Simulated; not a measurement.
Does relaxation matter for the field gradients of SiC with Sb replacing Si?

Start: a supercell of SiC (zinc blende type, F-43m) built from a structure deposited in the COD, with all atoms left at the host's positions.

Space group F-43m (No. 216); a = 13.0740 Å.

```csv
site,Wyckoff,site symmetry,x,y,z
Sb,4a,-43m,0.0000,0.0000,0.0000
Si2,48h,..m,0.1667,0.0000,0.1667
Si5,16e,.3m,0.3333,0.8333,0.1667
Si9,16e,.3m,0.6667,0.6667,0.3333
Si15,24f,2.mm,0.5000,0.6667,0.5000
C28,16e,.3m,0.0833,0.9167,0.0833
C29,24g,2.mm,0.2500,0.9167,0.2500
C33,48h,..m,0.5833,0.7500,0.4167
C41,16e,.3m,0.4167,0.5833,0.4167
C54,4c,-43m,0.7500,0.2500,0.7500
```

One atom of each set is listed; the run and its k-mesh use a cell of 54 atoms with edges of 9.24, 9.24, 9.24 Å.

All values are calculated (DFT, PBE, plane waves and PAW, scalar-relativistic, 420 eV cutoff, Γ-centred 3×3×3 k-points, Fermi–Dirac smearing 0.01 eV, cell charge -1), not measured.

The largest force at the start is 5.4 eV/Å. Relaxing the ions at fixed cell moves them by 0.171 Å at most (atom 28, C) and 0.051 Å rms.

```json
{"site": "Sb", "moved (Å)": "0.000", "first shell before": "4 C at 1.89 Å", "first shell after": "4 C at 2.06 Å", "V_zz before (10²¹ V/m²)": "0.00", "η before": "–"}
{"site": "Si2", "moved (Å)": "0.044", "first shell before": "4 C at 1.89 Å", "first shell after": "4 C at 1.86–1.88 Å", "V_zz before (10²¹ V/m²)": "0.76", "η before": "0.17"}
{"site": "Si5", "moved (Å)": "0.005", "first shell before": "4 C at 1.89 Å", "first shell after": "4 C at 1.88–1.89 Å", "V_zz before (10²¹ V/m²)": "-0.15", "η before": "0.00"}
{"site": "Si9", "moved (Å)": "0.002", "first shell before": "4 C at 1.89 Å", "first shell after": "4 C at 1.89 Å", "V_zz before (10²¹ V/m²)": "-0.31", "η before": "0.00"}
{"site": "Si15", "moved (Å)": "0.006", "first shell before": "4 C at 1.89 Å", "first shell after": "4 C at 1.88–1.89 Å", "V_zz before (10²¹ V/m²)": "0.13", "η before": "0.97"}
{"site": "C28", "moved (Å)": "0.171", "first shell before": "1 Sb at 1.89 Å, 3 Si at 1.89 Å", "first shell after": "3 Si at 1.88 Å, 1 Sb at 2.06 Å", "V_zz before (10²¹ V/m²)": "0.88", "η before": "0.00"}
{"site": "C29", "moved (Å)": "0.004", "first shell before": "4 Si at 1.89 Å", "first shell after": "4 Si at 1.86–1.88 Å", "V_zz before (10²¹ V/m²)": "0.19", "η before": "0.18"}
{"site": "C33", "moved (Å)": "0.003", "first shell before": "4 Si at 1.89 Å", "first shell after": "4 Si at 1.88–1.89 Å", "V_zz before (10²¹ V/m²)": "0.14", "η before": "0.96"}
{"site": "C41", "moved (Å)": "0.003", "first shell before": "4 Si at 1.89 Å", "first shell after": "4 Si at 1.88–1.89 Å", "V_zz before (10²¹ V/m²)": "-0.024", "η before": "0.00"}
```

(1) How do the gradients change?

## Answers

(1) 

```tsv
site	V_zz after	η after	change of V_zz
Sb	0.00	–	0.00
Si2	-0.86	0.72	–
Si5	-0.087	0.00	+0.07
Si9	-0.33	0.00	-0.02
Si15	0.23	0.89	+0.10
C28	1.96	0.00	+1.08
C29	-0.39	0.34	-0.58
C33	-0.090	0.31	–
C41	0.008	0.00	+0.03
```

The largest change of V_zz along a kept axis is on C28, from 0.88 to 1.96. On C29 V_xx and V_yy change places (or their axes turn by over 50°), so the two values of η hide a larger change. V_zz changes sign on C29 (same axis). On Si2, C33 the largest principal value lies along another axis in the second run, so the two V_zz can't be compared directly. Other sites without a gradient aren't listed.

The run isn't spin-polarised, and a state with spin may lie lower. The defect repeats with the cell of 54 atoms, so it feels its images: sites between two images don't show the values beside a lone defect, and zeros or small values of η there can come from the images' arrangement. A uniform background compensates the cell's charge. The defect cell has no gap above 0.1 eV on its mesh, so the values can hang on the smearing and the k-mesh. Without spin–orbit coupling (the program notes it for Sb) the gradients can shift by some per cent, and by up to a factor of two, as the program warns.
Before: The cell keeps the host's lattice, where the PBE pressure is 6 GPa (in a charged cell this depends on the convention for the mean potential). The neighbours have not yet relaxed around the defect (largest force 5.4 eV/Å), so the values at and beside it are those of a strained start, not of the defect in a real crystal.
After: The relaxation keeps the site symmetry -43m of the start, so the impurity can't leave its site; a distortion that would localise the partly filled state isn't explored. The cell keeps the host's lattice, where the PBE pressure is 5 GPa (in a charged cell this depends on the convention for the mean potential).

Run times: of two timed runs behind this (inputs of 54 atoms), the shorter took 62 s of wall time and the longer 2.4 min, on one thread of Arm Neoverse V2. Launch command: `dft run input.yaml --threads 1 --pin off --max-ram 3072MiB --backend cpu --events-out ev --progress --plain --runs-dir out`. The machines were shared, so the times are rough. The program was a development build.
